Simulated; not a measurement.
According to plane-wave PAW HSE06, SrSnO₃ in the cubic perovskite structure (Pm-3m) relaxes to a = 4.055 Å. Sr has 12 nearest neighbours from 2.87 Å (cuboctahedral); Sn has 6 nearest neighbours from 2.03 Å (octahedral).

The Kohn–Sham gap is 3.21 eV (indirect). The valence maximum lies at R and the conduction minimum at Γ. Gap from HSE06 with spin–orbit coupling: 3.21 eV (at the special points and the edges found without it).

An equation-of-state fit gives a bulk modulus of 167 GPa. Bader charges are Sr +1.66, Sn +2.63, O -1.43 e.

A made-up cell: these elements were put on the sites of a structure type; the Crystallography Open Database files this formula in space group No. 221, but the cells were not matched. Its standing as an ambient phase is unchecked. The cell was relaxed with HSE06 under the symmetry of its start; whether a distortion lowers the energy is not shown. The hybrid was solved on a coarse mesh, the path and, where they were found, the r²SCAN edge points; its band edges are the extreme levels among these. Spin–orbit coupling is left out wherever it is not named.

Potentials: the later of the program's two PAW sets.
